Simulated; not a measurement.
A plane-wave DFT run (scalar-relativistic PAW potentials unless the input names others): input and command.

```yaml
crystal:
  lattice:
    - [0.0, 5.468658, 5.468658]
    - [5.468658, 0.0, 5.468658]
    - [5.468658, 5.468658, 0.0]
  atoms:
    - { symbol: Cs, position: [0.75, 0.75, 0.75] }
    - { symbol: Cs, position: [0.25, 0.25, 0.25] }
    - { symbol: Al, position: [0.0, 0.0, 0.0] }
    - { symbol: Ag, position: [0.5, 0.5, 0.5] }
    - { symbol: Br, position: [0.766295, 0.233705, 0.233705] }
    - { symbol: Br, position: [0.233705, 0.233705, 0.766295] }
    - { symbol: Br, position: [0.233705, 0.766295, 0.766295] }
    - { symbol: Br, position: [0.233705, 0.766295, 0.233705] }
    - { symbol: Br, position: [0.766295, 0.233705, 0.766295] }
    - { symbol: Br, position: [0.766295, 0.766295, 0.233705] }
basis:
  ecutwfc: 420
kpoints:
  mp_grid: { grid: [4, 4, 4] }
hamiltonian:
  xc: pbe
scf:
  occupations: { method: gaussian, width: 0.05 }
  conv_thr: 0.3
  max_iter: 80
output:
  forces: true
  eigenvalues: true
  stress: true
```

```bash
dft run input.yaml --threads 2 --pin off --max-ram 5120MiB --backend cpu --events-out ev --progress --plain --runs-dir out
```

Will this input run?

The program refuses it, because of a keyword of another program (scf.conv_thr: not typed → 0.3). Without that key it is accepted.

Abridged log:
```
Error: YAML parse error: error: line 25 column 3: unknown field `conv_thr`, expected one of max_iter, algorithm, n_extra_bands, self_checks, convergence, lower_state_search, omitted_lower_state_checks, lower_solution_reach, mixing, occupations, eigensolver, initial_density, exx
  --> <input>:25:3
   |
23 | scf:
24 |   occupations: { method: gaussian, width: 0.05 }
25 |   conv_thr: 0.3
   |   ^ unknown field `conv_thr`, expected one of max_iter, algorithm, n_extra_bands, self_checks, convergence, lower_state_search, omitted_lower_state_checks, lower_solution_reach, mixing, occupations, eigensolver, initial_density, exx
26 |   max_iter: 80
27 | output:
   |
```